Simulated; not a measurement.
### Question
Monolayer SnO2 (Pmmm in the vacuum cell, 6 atoms; half the Sn with 6 neighbours (octahedral), half with 4 in the plane; half the O with 2 neighbours (bent), half with 3) is relaxed with PBE in a plane-wave PAW code. What in-plane lattice and thickness result?

### Answer
a = 3.122 Å, b = 7.288 Å; 2.64 Å between the outermost nuclei.

Electronic character: metallic. Work function: 6.18 eV. Gap with spin–orbit coupling: none.

The layer was typed in or built on a layer type; whether it exists free-standing was not checked. The cell was relaxed with PBE under the symmetry of its start; whether a distortion lowers the energy is not shown. The run had no spin polarisation, so a magnetic state was not tried. Scalar-relativistic: spin–orbit coupling is off unless named, which matters more the heavier the elements.

Potentials: the later of the program's two PAW sets.
